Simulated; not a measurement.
Zn4Te3S in space group P-4m2 (No. 115; Pearson symbol tP8) at seven volumes, PBE in a plane-wave PAW code, shape and atoms relaxed at each. One row is withheld.

```csv
V (Å³/atom),P (GPa),gap on the k-mesh (eV)
24.542,5.61,1.27
25.351,3.42,1.18
26.160,1.56,1.08
26.969,0.00,0.98
27.778,-1.33,0.88
28.587,-2.45,0.78
29.396,?,?
```

Q: Fit the shown pressures and predict the withheld one.

A: Third-order Birch–Murnaghan: P = (3/2)B₀(x^(7/2) − x^(5/2))[1 + (3/4)(B′ − 4)(x − 1)] with x = (V₀/V)^(2/3). Least squares on the six rows gives V₀ = 26.968 Å³/atom, B₀ = 47.99 GPa, B′ = 4.56. At V = 29.396, x = 0.9441 and P = -3.40 GPa. The run itself gave -3.39 GPa.

Q: Do the same for the gap.

A: A parabola in y = ln(V/V₀) gives E_g = 0.98 + (-3.3)y + (-3)y² eV; at y = 0.0862 the fit, before its coefficients are rounded, gives 0.68 eV. The run gave 0.69 eV.

The start of the workflow was typed in or built on a structure type; neither database checked (COD, Materials Project) lists it. Whether it is the stable phase at ambient conditions was not checked. The PBE relaxation kept the symmetry of its start; its stability against distortions is not shown here. Scalar-relativistic: spin–orbit coupling is off unless named, which matters more the heavier the elements.

Potentials: the earlier of the program's two PAW sets.
